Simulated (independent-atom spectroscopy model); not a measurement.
Simulated without chemical shifts from Dirac-Slater cross sections, dipole angular factors and TPP-2M paths; analyser transmission is flat. The TPP-2M gap parameter is set to 0, which shortens the paths if the solid is an insulator. Listed are full shells bound by more than 14 eV, with kinetic energy above 150 eV and area above 1 % of the strongest (a doublet is listed only if both partners pass the cuts on binding and kinetic energy, and then whole if its stronger partner passes 1 %); Auger lines and the 2s levels of N, O and F are left out, and shallow levels are bands in real solids. Conditions: photon energy 1486.7 eV, 54.7° between source and analyser; density 3.99 g/cm³.

Q: Which composition gives this spectrum?

```
binding energy (eV)  relative intensity
               32.1                15.9
               33.3                11.0
               49.3                 4.2
               88.6                 7.2
               95.6                23.8
              153.2                 6.8
              528.2               100.0
              537.5                68.6
              766.4                49.6
              812.7                22.9
              940.0                14.0
             1303.0                33.9
```

In this model the signal per atom, relative to the largest, is 1.00 for the peak at 528.2, 0.226 for the peak at 1303.0.

A. Mg₃Sb
B. Mg₃Sb₂
C. Mg₂Sb₃
D. Mg₇Sb

A: B. Assignments: 32.1 Sb 4d5/2, 33.3 Sb 4d3/2, 49.3 Mg 2p, 88.6 Mg 2s, 95.6 Sb 4p, 153.2 Sb 4s, 528.2 Sb 3d5/2, 537.5 Sb 3d3/2, 766.4 Sb 3p3/2, 812.7 Sb 3p1/2, 940.0 Sb 3s, 1303.0 Mg 1s. Intensity over signal per atom gives Sb 100.0/1.00 ≈ 100, Mg 33.9/0.226 ≈ 150, in the ratio 2 : 3.
